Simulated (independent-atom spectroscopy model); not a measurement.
## X-ray reflectivity of GaP / TiN / MgF₂ / Be / GaAs

Calculated: specular X-ray reflectivity by Parratt recursion with Névot-Croce roughness and Henke factors; no beam divergence or background; θ is the grazing angle of incidence, not 2θ. Photon energy 8047.8 eV; layers from the top.

| layer | density (g/cm³) | thickness (nm) | roughness of its top (nm) |
| --- | --- | --- | --- |
| GaP | 4.03 | 13.8 | 0.68 |
| TiN | 4.68 | 6.39 | 0.37 |
| MgF₂ | 2.76 | 7.37 | 0.87 |
| Be | 1.59 | 1.87 | 0.52 |
| GaAs | 5.32 | substrate | 0.62 |

(θ (°), log₁₀ R): (0.080, -0.01), (0.110, -0.01), (0.140, -0.01), (0.170, -0.02), (0.200, -0.03), (0.230, -0.04), (0.260, -0.07), (0.290, -0.34), (0.320, -0.41), (0.350, -1.64), (0.380, -1.01), (0.410, -1.06), (0.440, -1.55), (0.470, -2.20), (0.500, -2.00), (0.530, -2.17), (0.560, -3.36), (0.590, -2.61), (0.620, -2.06), (0.650, -2.03), (0.680, -2.36), (0.710, -3.47), (0.740, -3.11), (0.770, -2.55), (0.800, -2.53), (0.830, -2.89), (0.860, -3.94), (0.890, -3.50), (0.920, -3.07), (0.950, -3.14), (0.980, -3.70), (1.010, -4.48), (1.040, -3.46), (1.070, -3.22), (1.100, -3.33), (1.130, -3.78), (1.160, -4.15), (1.190, -3.69), (1.220, -3.51), (1.250, -3.65), (1.280, -4.19), (1.310, -6.11), (1.340, -4.28), (1.370, -3.98), (1.400, -4.07), (1.430, -4.53), (1.460, -5.36), (1.490, -4.70), (1.520, -4.46), (1.550, -4.63)

The reflectivity stays below one half from 0.29° on. Away from its ends the grid shows 9 minima deeper than 0.02 in log₁₀ R, and log₁₀ R is -4.6 at 1.55°.
